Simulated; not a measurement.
Ga2O3 (corundum, R-3c), PBEsol in a plane-wave PAW code. The conduction-band minimum lies at Γ, with 1 equivalent valley. Second derivatives d²E/dk² of the lowest band at one valley (eV·Å²), along Cartesian directions:

| direction | d²E/dk² |
|---|---|
| [100] | 34.10 |
| [010] | 34.10 |
| [001] | 33.91 |
| [110] | 34.10 |
| [101] | 34.01 |
| [011] | 34.01 |

Question: Find the principal effective masses, the density-of-states mass and the conductivity mass.

Answer: Off-diagonal terms follow from H_xy = H[110] − (H_xx + H_yy)/2, and m*/mₑ = 7.620 eV·Å² over each eigenvalue: 0.22, 0.22, 0.22. One valley's DOS mass (m₁m₂m₃)^(1/3) = 0.22, conductivity mass 3/(Σ 1/mᵢ) = 0.22 mₑ.

Question: What effective density of states Nc follows at 300 K for parabolic valleys?

Answer: Nc = 2.509e19 × 1 × (0.22)^(3/2) ≈ 2.6e18 cm⁻³.

The PBEsol relaxation kept the symmetry of its start. Spin–orbit coupling is left out wherever it is not named.

Potentials: the earlier of the program's two PAW sets. The files were generated under PBE; for other functionals the program regenerates the frozen cores, and for LDA and PBEsol the local potential too.

Edges and masses are those of Kohn–Sham bands, whose gap is no quasiparticle gap.
